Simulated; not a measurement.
NbRu (L1₀ or tetragonal B2, P4/mmm), a = 3.058 Å, b = 3.058 Å, c = 3.418 Å, α = 90.00°, β = 90.00°, γ = 90.00°.

Relaxed with PBE.

Task: Which orbitals make up the states near the Fermi level in DFT-PBE with PAW potentials?

Result: Within 0.5 eV of the Fermi level: Nb 4d 52 %, Ru 4d 40 %. Projections are on Löwdin-orthogonalised atomic valence shells; empty p or d shells of many metals are not among them.

Task: Tabulate the density of states.

Result: States/eV per cell of 2 atoms, in 0.25 eV bins, energy from the Fermi level.

```
E (eV)  total  Ru 4d  Nb 4d  Nb 5s
------  -----  -----  -----  -----
-7.40    0.00   0.00   0.00   0.00
-7.15    0.05   0.00   0.00   0.02
-6.90    0.09   0.00   0.00   0.04
-6.65    0.12   0.00   0.00   0.06
-6.40    0.15   0.00   0.00   0.07
-6.15    0.18   0.00   0.00   0.09
-5.90    0.22   0.01   0.01   0.10
-5.65    0.28   0.02   0.02   0.12
-5.40    0.65   0.16   0.17   0.15
-5.15    1.68   0.62   0.54   0.23
-4.90    2.28   0.95   0.75   0.26
-4.65    2.70   1.25   0.90   0.24
-4.40    3.42   1.76   1.16   0.23
-4.15    3.36   1.85   1.15   0.19
-3.90    2.61   1.54   0.89   0.08
-3.65    2.20   1.36   0.73   0.04
-3.40    3.21   2.14   0.95   0.02
-3.15    3.80   2.51   1.18   0.01
-2.90    2.47   1.62   0.76   0.02
-2.65    2.54   1.70   0.68   0.04
-2.40    3.47   2.31   0.86   0.08
-2.15    3.55   2.29   0.91   0.10
-1.90    2.71   1.58   0.80   0.14
-1.65    1.99   1.11   0.59   0.12
-1.40    1.79   1.12   0.45   0.09
-1.15    1.14   0.66   0.32   0.06
-0.90    0.84   0.41   0.29   0.05
-0.65    0.78   0.32   0.35   0.04
-0.40    1.42   0.69   0.60   0.04
-0.15    2.04   0.87   0.99   0.07
0.10     2.83   1.10   1.54   0.07
0.35     2.54   0.92   1.47   0.05
0.60     2.92   1.14   1.63   0.06
0.85     2.81   1.10   1.55   0.04
1.10     2.28   0.80   1.34   0.03
1.35     3.58   1.15   2.18   0.03
1.60     2.52   0.75   1.54   0.03
1.85     1.72   0.45   1.04   0.03
2.10     1.56   0.34   0.99   0.03
2.35     1.45   0.27   1.02   0.04
2.60     1.59   0.29   1.16   0.04
2.85     1.76   0.35   1.27   0.05
3.10     2.01   0.43   1.41   0.06
3.35     2.30   0.47   1.65   0.07
3.60     1.59   0.35   1.06   0.07
3.85     0.80   0.15   0.47   0.07
4.10     0.48   0.08   0.21   0.07
4.35     0.43   0.06   0.15   0.07
4.60     0.44   0.06   0.14   0.08
4.85     0.47   0.05   0.14   0.09
```

The workflow started from an entry of the Crystallography Open Database (COD), which files this formula under 2 space groups. Its standing as an ambient phase is unchecked. The PBE relaxation kept the symmetry of its start; its stability against distortions is not shown here. The run is not spin-polarised. Axis ratios of metals converge slowly with the k-mesh, so a and c are less sure than the volume. Scalar-relativistic: spin–orbit coupling is off unless named, which matters more the heavier the elements.

Potentials: the later of the program's two PAW sets.
